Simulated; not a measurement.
## Computed properties of AgI

AgI:
Space group Fm-3m (No. 225); a = b = c = 6.155 Å, α = β = γ = 90.00°

```tsv
atom	site	symmetry	x	y	z
Ag	4a	m-3m	0.0000	0.0000	0.0000
I	4b	m-3m	0.5000	0.5000	0.5000
```
(The calculation used a cell of 2 atoms; values per cell refer to that cell.)

Space group Fm-3m (No. 225), rock salt; conventional cell a = b = c = 6.1555 Å, α = β = γ = 90.00°.

Method: plane-wave PAW HSE06. The cell and atoms are relaxed at this level. Other levels are named where they apply.

Cell and energy:

* **Volume per atom**: 29.15 Å³
* **Density**: 6.69 g/cm³

Electronic structure:

- Band gap: 1.86 eV (indirect)
- Valence-band maximum: at L
- Conduction-band minimum: at X (3 equivalent valleys)
- Smallest direct gap on the standard path: 3.38 eV
- Gap with spin–orbit coupling: 1.57 eV (at the special points and the edges found without it)

Mechanics:

- Bulk modulus (Birch–Murnaghan fit) = 34.3 GPa
- Pressure derivative B′ = 5.5

Charges:

Bader charges: Ag +0.42, I -0.42 e

This is a known high-pressure phase of the composition, computed here at zero pressure and temperature. The HSE06 relaxation kept the symmetry of its start; whether a distortion lowers the energy is not shown. The run is not spin-polarised. The hybrid was solved on a coarse mesh, the path and, where they were found, the r²SCAN edge points; its band edges are the extreme levels among these. Spin–orbit coupling is left out wherever it is not named.

Potentials: the earlier of the program's two PAW sets.
